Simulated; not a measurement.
The start is a generated cell, Sb placed in the AFLOW prototype A_hR2_166_c (as in C). A full variable-cell relaxation at zero pressure is run with PBEsol (plane waves to 420 eV, PAW, scalar-relativistic). The first steps use a coarse 10×10×10 k-mesh.

The start:
```
Sb
1.0
    1.86522     1.07689     5.08531
   -1.86522     1.07689     5.08531
    0.00000    -2.15377     5.08531
Sb
2
Direct
  0.16667   0.16667   0.16667
  0.83333   0.83333   0.83333
```

**Question.** How large is the pressure on the unrelaxed cell, and of which sign?

**Answer.** +88.2 GPa (positive: compressive on average over the three axes. It comes from the far too short Sb–Sb bonds within the flat layers, not from too small a volume).

**Question.** What is the largest force in the starting geometry, and on which atom (counted from 1)?

**Answer.** 0.01 eV/Å, on Sb1, Sb2 (atoms numbered as listed).

**Question.** How does the volume per atom move from start to end?

**Answer.** -2.7 %, from 30.64 to 29.81 Å³/atom.

**Question.** How do the shortest distances between atoms change?

**Answer.** The closest pairs of elements (up to four, under 3.6 Å), start → end: Sb–Sb 2.15 → 2.93 Å.

**Question.** Is the relaxed structure metallic? Give its gap.

**Answer.** Zero (metallic).

The space group stays R-3m (No. 166) (the run could not lower it); the end is AFLOW prototype A_hR2_166_c (A7, as in As), with 2 atoms in the primitive cell. Final values are on a 13×13×13 k-mesh of the relaxed cell. No spin polarisation in the result.

The run could not lose the symmetry of its start.
